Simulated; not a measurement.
Mo$_{2}$N:
```xyz
6
Lattice="-2.1269 2.1269 4.0126 2.1269 -2.1269 4.0126 2.1269 2.1269 -4.0126" Properties=species:S:1:pos:R:3 pbc="T T T"
Mo     0.0000     2.1269     3.9251
Mo     0.0000     0.0000     1.9188
Mo     0.0000     0.0000     6.1063
Mo     0.0000     2.1269     0.0875
N      2.1269     0.0000     2.0063
N      0.0000     0.0000     4.0126
```

Relaxed with PBE.

Problem. Which orbitals make up the states near the Fermi level in PBE in a plane-wave PAW code?

Solution. Within 0.5 eV of the Fermi level: Mo 4d 89 %, N 2p 7 %. Projections are on Löwdin-orthogonalised atomic valence shells; empty p or d shells of many metals are not among them.

Problem. Tabulate the density of states.

Solution. States/eV per cell of 6 atoms, in 0.25 eV bins, energy from the Fermi level.

```csv
E (eV),total,Mo 4d,N 2p,Mo 5s
-7.85,3.65,1.26,2.00,0.26
-7.60,3.51,1.20,1.96,0.22
-7.35,3.36,1.15,1.89,0.19
-7.10,5.32,1.91,3.03,0.22
-6.85,5.58,2.06,3.14,0.21
-6.60,4.70,1.76,2.68,0.13
-6.35,5.13,1.88,2.98,0.10
-6.10,3.38,1.15,2.02,0.08
-5.85,2.67,0.88,1.61,0.06
-5.60,2.05,0.77,1.17,0.02
-5.35,1.91,0.79,1.04,0.01
-5.10,0.66,0.37,0.23,0.04
-4.85,0.57,0.40,0.07,0.08
-4.60,1.02,0.73,0.10,0.15
-4.35,2.23,1.67,0.24,0.26
-4.10,3.38,2.58,0.32,0.39
-3.85,4.23,3.27,0.30,0.54
-3.60,4.82,3.91,0.27,0.51
-3.35,4.56,3.77,0.26,0.39
-3.10,4.24,3.65,0.27,0.21
-2.85,4.99,4.42,0.32,0.15
-2.60,5.58,4.81,0.35,0.29
-2.35,3.53,2.95,0.23,0.24
-2.10,5.00,4.11,0.38,0.34
-1.85,5.86,4.91,0.48,0.30
-1.60,4.69,3.99,0.23,0.29
-1.35,3.28,2.84,0.16,0.16
-1.10,2.78,2.52,0.15,0.06
-0.85,2.26,2.04,0.14,0.04
-0.60,2.21,1.97,0.15,0.04
-0.35,3.46,3.09,0.24,0.06
-0.10,3.76,3.38,0.25,0.05
0.15,4.59,4.08,0.32,0.06
0.40,4.87,4.31,0.35,0.06
0.65,4.22,3.78,0.27,0.06
0.90,4.92,4.40,0.32,0.07
1.15,6.52,5.78,0.46,0.11
1.40,6.90,6.13,0.47,0.13
1.65,5.81,5.14,0.40,0.13
1.90,6.13,5.38,0.47,0.12
2.15,5.08,4.47,0.39,0.08
2.40,6.04,5.28,0.46,0.10
2.65,4.48,3.65,0.49,0.12
2.90,4.48,3.59,0.62,0.11
3.15,3.76,2.69,0.72,0.13
3.40,4.22,2.87,0.80,0.20
3.65,3.98,2.60,0.77,0.18
3.90,2.07,1.28,0.38,0.09
```

Space group I4_1/amd (anti-anatase). The workflow started from a Materials Project entry (that database holds measured and hypothetical structures alike); the Crystallography Open Database files this formula in space group No. 141, but the cells were not matched. Its standing as an ambient phase is unchecked. The PBE relaxation kept the symmetry of its start. At this level the phase is dynamically unstable (imaginary phonons). No spin polarisation was allowed. Scalar-relativistic: spin–orbit coupling is off unless named, which matters more the heavier the elements.

Potentials: the later of the program's two PAW sets.
